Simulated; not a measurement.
Input:

Input:
```yaml
crystal:
  lattice:
    - [-1.6825985693, 1.6825985693, 3.0898221537]
    - [1.6825985693, -1.6825985693, 3.0898221537]
    - [1.6825985693, 1.6825985693, -3.0898221537]
  atoms:
    - { symbol: Si, position: [0.1909429949, 0.1909429949, 0.0] }
    - { symbol: Si, position: [0.8090570051, 0.8090570051, 0.0] }
kpoints:
  mp_grid: { grid: [17, 17, 17] }
hamiltonian:
  xc: r2scan
  pseudopotentials: { kind: paw }
scf:
  occupations: { method: gaussian, width: 0.05 }
relax:
  f_tol: 0.002
  max_steps: 60
  cell: { stress_tol: 0.015 }
output: { eigenvalues: true }
```

Output (shortened):

```
Pseudopotential: Si, paw, valence charge 4
Functional definition: r2SCAN
Crystal: 2 atoms, lattice volume = 34.991 Å³
Basis set: ecut = 500 eV, 895 PW (Γ), exchange–correlation on 120×120×120 points (64 copies of the dense FFT grid, shifted against one another)
Bands: 8, of which v1, the nominal top of the filled ones, is band 4 counted from 1 (3 counted from 0)
Symmetry: 16 space group operations
Space group: I4/mmm (ITA 139), of the structure as read, at distance tolerance 3.3e-5 Å
k-points: 405 of 4913
SCF iter   1: F=—  HF=-1277.381927 eV  |F-HF|=—  |Δ(HF+E_count)|=         —  Δρ=5.11e-3  dr2=8.14e-3  dr2_τ=9.37e-3  ethr=1.77e-3  ⟨swp⟩=5.8  Hψ=28368  notcnv=0
preconditioner: auto → Kerker (q_TF=auto, 2.133 Å⁻¹)
SCF iter   2: F=—  HF=-1277.401780 eV  |F-HF|=—  |Δ(HF+E_count)|=   1.99e-2  Δρ=3.44e-3  dr2=3.43e-3  dr2_τ=8.51e-6  ethr=1.02e-4  ⟨swp⟩=2.3  Hψ=9560  notcnv=0  defer=85
SCF iter   3: F=—  HF=-1277.401299 eV  |F-HF|=—  |Δ(HF+E_count)|=   4.81e-4  Δρ=3.05e-4  dr2=2.05e-5  dr2_τ=2.02e-6  ethr=4.29e-5  ⟨swp⟩=2.1  Hψ=4754  notcnv=0  defer=85
SCF iter   4: F=—  HF=-1277.401348 eV  |F-HF|=—  |Δ(HF+E_count)|=   4.85e-5  Δρ=1.05e-4  dr2=3.23e-6  dr2_τ=3.40e-8  ethr=2.56e-7  ⟨swp⟩=2.0  Hψ=4769  notcnv=0  defer=85
SCF iter   5: F=—  HF=-1277.401351 eV  |F-HF|=—  |Δ(HF+E_count)|=   2.84e-6  Δρ=2.48e-5  dr2=2.41e-7  dr2_τ=1.56e-9  ethr=4.04e-8  ⟨swp⟩=2.3  Hψ=4650  notcnv=0  defer=85
SCF iter   6: F=-1277.401351 eV  HF=-1277.401351 eV  |F-HF|=1.02e-8  |Δ(HF+E_count)|=   6.97e-8  Δρ=7.37e-6  dr2=2.00e-8  dr2_τ=2.53e-10  ethr=1.25e-9  ⟨swp⟩=5.7  Hψ=16856  notcnv=0
SCF 1 converged in 6 iterations: F = -1277.401351 eV  dr2 = 2.00e-8
relax step   1: F+E_penalty+E_count = -1277.40135085 eV  Δ(F+E_penalty+E_count) = +0.000e0 eV  max|allowed force component| = 1.288e-2 eV/Å  Δτ_max = 0.0000 Å  P = -0.159 GPa  Ω = 34.991 Å³  (6 SCF iters, dr2 threshold 1.00e-7 eV, accepted)
Crystal: 2 atoms, lattice volume = 34.934 Å³
iter 1 solved again at ethr=6.94e-7 eV; its pass at ethr=3.10e-3 eV (dr2=5.55e-5 eV) is discarded
SCF iter   1: F=—  HF=-1277.401452 eV  |F-HF|=—  |Δ(HF+E_count)|=         —  Δρ=3.41e-4  dr2=6.28e-5  dr2_τ=1.89e-6  ethr=6.94e-7  ⟨swp⟩=2.5  Hψ=29227  notcnv=0
preconditioner: auto → Kerker (q_TF=auto, 2.134 Å⁻¹)
SCF iter   2: F=—  HF=-1277.401459 eV  |F-HF|=—  |Δ(HF+E_count)|=   7.28e-6  Δρ=2.09e-4  dr2=2.44e-5  dr2_τ=1.48e-8  ethr=6.94e-7  ⟨swp⟩=1.6  Hψ=3931  notcnv=0
SCF iter   3: F=-1277.401451 eV  HF=-1277.401450 eV  |F-HF|=9.38e-8  |Δ(HF+E_count)|=   8.46e-6  Δρ=2.46e-5  dr2=1.78e-7  dr2_τ=3.28e-9  ethr=2.50e-9  ⟨swp⟩=5.0  Hψ=21068  notcnv=0
SCF 2 converged in 3 iterations: F = -1277.401451 eV  dr2 = 1.78e-7
relax step   2: F+E_penalty+E_count = -1277.40145059 eV  Δ(F+E_penalty+E_count) = -9.974e-5 eV  max|allowed force component| = 2.525e-2 eV/Å  Δτ_max = 0.0024 Å  P = -0.042 GPa  Ω = 34.934 Å³  energy of the carried Pulay correction = +2.882e-6 eV  (3 SCF …
Crystal: 2 atoms, lattice volume = 34.932 Å³
iter 1 solved again at ethr=7.32e-8 eV; its pass at ethr=3.10e-3 eV (dr2=5.85e-6 eV) is discarded
SCF iter   1: F=—  HF=-1277.401500 eV  |F-HF|=—  |Δ(HF+E_count)|=         —  Δρ=1.17e-4  dr2=6.37e-6  dr2_τ=1.54e-7  ethr=7.32e-8  ⟨swp⟩=2.3  Hψ=29262  notcnv=0
preconditioner: auto → Kerker (q_TF=auto, 2.134 Å⁻¹)
SCF iter   2: F=—  HF=-1277.401502 eV  |F-HF|=—  |Δ(HF+E_count)|=   1.28e-6  Δρ=7.32e-5  dr2=2.59e-6  dr2_τ=2.41e-9  ethr=7.32e-8  ⟨swp⟩=1.9  Hψ=4232  notcnv=0
SCF iter   3: F=-1277.401501 eV  HF=-1277.401501 eV  |F-HF|=1.24e-8  |Δ(HF+E_count)|=   6.49e-7  Δρ=7.27e-6  dr2=1.47e-8  dr2_τ=4.46e-10  ethr=4.98e-10  ⟨swp⟩=3.9  Hψ=15031  notcnv=0
SCF 3 converged in 3 iterations: F = -1277.401501 eV  dr2 = 1.47e-8
relax step   3: F+E_penalty+E_count = -1277.40150088 eV  Δ(F+E_penalty+E_count) = -5.029e-5 eV  max|allowed force component| = 6.107e-3 eV/Å  Δτ_max = 0.0014 Å  P = -0.012 GPa  Ω = 34.932 Å³  energy of the carried Pulay correction = +3.003e-6 eV  (3 SCF …
Crystal: 2 atoms, lattice volume = 34.929 Å³
iter 1 solved again at ethr=1.38e-9 eV; its pass at ethr=3.10e-3 eV (dr2=1.11e-7 eV) is discarded
SCF iter   1: F=—  HF=-1277.401503 eV  |F-HF|=—  |Δ(HF+E_count)|=         —  Δρ=2.07e-5  dr2=1.19e-7  dr2_τ=1.97e-8  ethr=1.38e-9  ⟨swp⟩=2.4  Hψ=29372  notcnv=0
preconditioner: auto → Kerker (q_TF=auto, 2.134 Å⁻¹)
SCF iter   2: F=—  HF=-1277.401503 eV  |F-HF|=—  |Δ(HF+E_count)|=   8.53e-8  Δρ=1.38e-5  dr2=5.63e-8  dr2_τ=2.34e-10  ethr=1.38e-9  ⟨swp⟩=2.0  Hψ=4524  notcnv=0
SCF iter   3: F=-1277.401503 eV  HF=-1277.401503 eV  |F-HF|=1.25e-11  |Δ(HF+E_count)|=   6.94e-9  Δρ=1.71e-6  dr2=7.51e-10  dr2_τ=7.92e-12  ethr=4.54e-11  ⟨swp⟩=3.0  Hψ=12925  notcnv=0
SCF 4 converged in 3 iterations: F = -1277.401503 eV  dr2 = 7.51e-10
relax step   4: F+E_penalty+E_count = -1277.40150262 eV  Δ(F+E_penalty+E_count) = -1.747e-6 eV  max|allowed force component| = 4.996e-4 eV/Å  Δτ_max = 0.0002 Å  P = -0.001 GPa  Ω = 34.929 Å³  energy of the carried Pulay correction = +3.158e-6 eV  (3 SCF …
Crystal: 2 atoms, lattice volume = 34.929 Å³
iter 1 solved again at ethr=3.18e-8 eV; its pass at ethr=3.10e-3 eV (dr2=2.54e-6 eV) is discarded
SCF iter   1: F=—  HF=-1277.401500 eV  |F-HF|=—  |Δ(HF+E_count)|=         —  Δρ=2.16e-6  dr2=8.61e-10  dr2_τ=1.02e-10  ethr=3.18e-8  ⟨swp⟩=3.1  Hψ=38277  notcnv=0
preconditioner: auto → Kerker (q_TF=auto, 2.134 Å⁻¹)
SCF iter   2: F=—  HF=-1277.401499 eV  |F-HF|=—  |Δ(HF+E_count)|=   7.11e-7  Δρ=1.22e-6  dr2=2.99e-10  dr2_τ=5.42e-12  ethr=1.08e-11  ⟨swp⟩=2.1  Hψ=4918  notcnv=0
SCF iter   3: F=—  HF=-1277.401499 eV  |F-HF|=—  |Δ(HF+E_count)|=  2.42e-10  Δρ=1.25e-7  dr2=4.61e-12  dr2_τ=1.54e-13  ethr=3.74e-12  ⟨swp⟩=2.6  Hψ=4821  notcnv=0
SCF iter   4: F=-1277.401499 eV  HF=-1277.401499 eV  |F-HF|=9.09e-13  |Δ(HF+E_count)|=  5.91e-12  Δρ=3.56e-8  dr2=2.80e-13  dr2_τ=7.78e-15  ethr=1.00e-12  ⟨swp⟩=5.5  Hψ=13580  notcnv=0
SCF 5 converged in 4 iterations: F = -1277.401499 eV  dr2 = 2.80e-13
relax step   5: F+E_penalty+E_count = -1277.40149921 eV  Δ(F+E_penalty+E_count) = +3.415e-6 eV  max|allowed force component| = 5.017e-4 eV/Å  Δτ_max = 0.0000 Å  P =  0.000 GPa  Ω = 34.929 Å³  stress off target by 5.27e-3 GPa  SCF on the basis re-selected at …
basis re-selected at this cell: Δ(F+E_penalty+E_count) = +3.415e-6 eV, ΔP = +0.000 GPa vs the last step
the relaxation is at rest under the 16 symmetry operations that the run kept from its start: a minimum is not shown …
SCF converged after 4 iterations
Stability not checked: this state was not tested for a lower state beside it, because too few of the mixer's solves of this state at the end of the SCF gave a …
Free energy (F): -1277.401499 eV
Harris-Foulkes:  -1277.401499 eV  (|F-HF|=9.09e-13)
Internal energy: -1277.400429 eV  (E = F + TS)
E sigma→0 (E₀):  -1277.400964 eV
Entropy (-TS):   -0.001070 eV (-0.535 meV/atom)
Fermi energy:    7.682960 eV
--- Per-component energies (eV) ---
  E_band       = 18.823654
  E_kinetic    = 80.947520
  E_local      = -26.712176  (includes V_loc(G=0)·N_el)
  E_nonlocal   = 49.610092
  E_hartree    = 7.754317
  E_xc         = -103.247675
  E_vxc        = -100.062905  (∫ρ·V_xc dr)
  E_paw        = -1038.511443  (= ΣΔE_a)
  E_vpaw       = -4.498342  (= ΣTr[D̂ρ^β])
  E_aug_tail   = 0.000009  (compensation charges beyond the density's cutoff)
  E_vtau       = 4.030821  (kinetic-family band-sum trace: ∫τ·v_τ [+ j·A + Jᵃ·Aᵃ] dr)
  E_ewald      = -247.088208
  E_core_change = -0.152866  (= ΣΔE_core)
  E_smearing   = -0.001070  (= −TS)
  E_closure    = 0.000000  (closes the sum)
  Σ components = -1277.401499   (vs F -1277.401499, Δ=0.00e0)
  [band-id]    e_kinetic+e_local+e_nonlocal+2·e_hartree+e_vxc+e_vpaw+e_augmentation_tail+e_vtau = 18.823655   (vs E_band 18.823654, Δ=1.09e-6)
--- Forces (eV/Å), atoms counted from 1 ---
  atom   1  Si     0.00000000     0.00000000    -0.00050170
  atom   2  Si     0.00000000     0.00000000     0.00050170
  max |Σ_I F_I| component: 1.04e-17 eV/Å
--- Stress (GPa, compression-positive) ---
        0.001906       0.000000       0.000000
        0.000000       0.001906       0.000000
        0.000000       0.000000      -0.005274
  P = ⅓ Tr σ = -0.0005 GPa (-0.005 kbar)
--- Band table (eV; the first three rows and the last of 405) ---
  k-point 0: bands = ["-5.6525", "7.4422", "8.1281", "8.1281", "10.4265", "11.5661", "12.3842", "12.8711"]
  k-point 1: bands = ["-5.5617", "7.3332", "7.6651", "7.7279", "10.5260", "12.1593", "12.5732", "12.8056"]
  k-point 2: bands = ["-5.2898", "6.7613", "6.8951", "7.0231", "10.7937", "11.8835", "12.6419", "13.4812"]
  k-point 404: bands = ["-3.0879", "-0.0255", "5.7555", "6.3425", "8.8697", "10.7978", "18.5047", "19.6458"]
--- Relaxed structure (4 steps of the walk, 4 accepted, 1 SCFs on fresh bases) ---
  F+E_penalty+E_count = -1277.40149921 eV   max|allowed force component| = 5.017e-4 eV/Å   (the final SCF, on the basis selected at the relaxed cell)
  cell:  # Å, volume = 34.9286 Å³
    - [-1.683188391481329, 1.683188391481329, 3.082163465797809]
    - [1.683188391481329, -1.683188391481329, 3.082163465797809]
    - [1.683188391481329, 1.683188391481329, -3.082163465797809]
  atoms:
    - { symbol: Si, position: [0.1910767658686121, 0.1910767658686121, 0.0] }
    - { symbol: Si, position: [0.808923234131388, 0.808923234131388, 0.0] }
```

Cost: about 70 core-seconds (a rough figure) on shared cores.

The start of the workflow was typed in or built on a structure type; the Crystallography Open Database copy checked does not list it. It is not the phase usual at ambient conditions (space group No. 227). The r²SCAN relaxation kept the symmetry of its start; whether a distortion lowers the energy is not shown.

Potentials: the later of the program's two PAW sets.

The program is a plane-wave DFT code.
